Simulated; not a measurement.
An input:

Input:
```yaml
crystal:
  lattice:
    - [3.7847062977, 0.0, 0.0]
    - [-1.8923531488, 3.2776517997, 0.0]
    - [0.0, 0.0, 6.3736533556]
  atoms:
    - { symbol: Ga, position: [0.0, 0.0, 0.0] }
    - { symbol: Ga, position: [0.0, 0.0, 0.5] }
    - { symbol: As, position: [0.3333333333, 0.6666666667, 0.25] }
    - { symbol: As, position: [0.6666666667, 0.3333333333, 0.75] }
kpoints:
  mp_grid: { grid: [12, 12, 7] }
basis: { xc_grid: 2 }
hamiltonian:
  xc: pbe
  pseudopotentials: { kind: paw }
scf:
  occupations: { method: gaussian, width: 0.05 }
relax:
  f_tol: 0.01
  max_steps: 60
  cell: { stress_tol: 0.015 }
output: { eigenvalues: true }
```

Q: How many symmetry operations and irreducible k-points will the run report?

A: 24 operations, 76 of 1008 k-points.

Q: With a cutoff of 420 eV, how many plane waves at Γ?

A: 1557.

It took roughly 60 core-seconds on shared server cores.

Space group P6_3/mmc (NiAs type). The start of the workflow was typed in or built on a structure type; neither database checked (COD, Materials Project) lists it. It is not the phase usual at ambient conditions (space group No. 216). The PBE relaxation kept the symmetry of its start; whether a distortion lowers the energy is not shown.

Potentials: the later of the program's two PAW sets.

The program is a plane-wave DFT code.
